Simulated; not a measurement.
Zr₃N₄:
```
Zr3N4
1.0
   -3.38812     3.38812     3.38812
    3.38812    -3.38812     3.38812
    3.38812     3.38812    -3.38812
N Zr
8 6
Direct
  0.12949   0.12949   0.12949
  0.87051   0.50000   0.00000
  0.50000   0.00000   0.37051
  0.00000   0.87051   0.50000
  0.37051   0.50000   0.00000
  0.62949   0.62949   0.62949
  0.00000   0.37051   0.50000
  0.50000   0.00000   0.87051
  0.25000   0.62500   0.37500
  0.37500   0.25000   0.62500
  0.75000   0.87500   0.12500
  0.12500   0.75000   0.87500
  0.62500   0.37500   0.25000
  0.87500   0.12500   0.75000
```

Relaxed with r²SCAN. Special points in fractions of this cell's reciprocal vectors: Γ (0.000, 0.000, 0.000); H (0.500, -0.500, 0.500); N (0.000, 0.000, 0.500); P (0.250, 0.250, 0.250).

Q: List the band energies nearest the valence-band maximum at these points for the unnamed program at the r²SCAN with spin–orbit coupling level (PAW).

A: In eV from the valence-band maximum; about four levels below and three above (degenerate sets whole), none deeper than 8.9 eV; points with the same levels are listed once.

| k | below | above |
|---|---|---|
| Γ | 0.00 0.00 0.00 0.00 | 0.98 0.98 0.98 0.98 |
| H | -0.59 -0.59 -0.59 -0.59 -0.59 -0.59 -0.59 -0.59 | 3.59 3.59 3.59 3.59 |
| N | -0.93 -0.93 -0.92 -0.92 | 2.46 2.46 2.50 2.50 |
| P | -1.43 -1.43 -1.43 -1.39 | 2.56 2.58 2.58 2.58 |

Space group I-43d. Symmetry was held in the r²SCAN relaxation; of distortions, only those at the zone centre were tested. The run is not spin-polarised.

Potentials: the later of the program's two PAW sets.
